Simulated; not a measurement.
AlRh:
```yaml
crystal:
  lattice:
    - [3.00076, 0.00000, 0.00000]
    - [0.00000, 3.00076, 0.00000]
    - [0.00000, 0.00000, 3.00076]
  atoms:
    - { symbol: Al, position: [0.50000, 0.50000, 0.50000] }
    - { symbol: Rh, position: [0.00000, 0.00000, 0.00000] }
```

Relaxed with PBE. Special points in fractions of this cell's reciprocal vectors: Γ (0.000, 0.000, 0.000); X (0.000, 0.500, 0.000); M (0.500, 0.500, 0.000); R (0.500, 0.500, 0.500).

List the band energies nearest the Fermi level at these points for plane-wave PAW PBE with spin–orbit coupling.

In eV from the Fermi level; about four levels below and three above (degenerate sets whole), none deeper than 8.9 eV; points with the same levels are listed once.

| k | below | above |
|---|---|---|
| Γ | -1.79 -1.79 -1.79 -1.79 -1.53 -1.53 | 4.75 4.75 5.04 5.04 5.04 5.04 |
| X | -3.09 -3.09 -1.49 -1.49 | 0.24 0.24 6.63 6.63 |
| M | -2.42 -2.42 -0.57 -0.57 | 3.36 3.36 4.18 4.18 |
| R | -0.50 -0.50 -0.50 -0.50 | 1.62 1.62 2.47 2.47 |

Space group Pm-3m (CsCl type). The cell is a constructed one: a structure type filled with these elements; the Crystallography Open Database copy checked does not list it. Whether it is the stable phase at ambient conditions was not checked. The PBE relaxation kept the symmetry of its start; its stability against distortions is not shown here. The run is not spin-polarised.

Potentials: the earlier of the program's two PAW sets.
